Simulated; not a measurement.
YNbN3 (cubic perovskite, space group No. 221) at seven volumes, DFT-PBEsol with PAW potentials, scaled uniformly. One row is withheld.

| V (Å³/atom) | P (GPa) |
|---|---|
| 11.743 | 23.75 |
| 12.131 | 14.52 |
| 12.518 | 6.63 |
| 12.905 | 0.00 |
| 13.292 | -5.70 |
| 13.679 | ? |
| 14.066 | -15.07 |

Fit the shown pressures and predict the withheld one.

P = (3/2)B₀(x^(7/2) − x^(5/2))[1 + (3/4)(B′ − 4)(x − 1)] with x = (V₀/V)^(2/3). Least squares on the six rows gives V₀ = 12.904 Å³/atom, B₀ = 208 GPa, B′ = 4.07. At V = 13.679, x = 0.9619 and P = -10.77 GPa. The run itself gave -10.69 GPa.

Space group Pm-3m (cubic perovskite). The start of the workflow was typed in or built on a structure type; neither database checked (COD, Materials Project) lists it. Whether it is the stable phase at ambient conditions was not checked. The cell was relaxed with PBEsol under the symmetry of its start. At this level the phase is dynamically unstable (imaginary phonons). The workflow began spin-polarised and lost its moments.

Potentials: the earlier of the program's two PAW sets. The files were generated under PBE; for other functionals the program regenerates the frozen cores, and for LDA and PBEsol the local potential too.
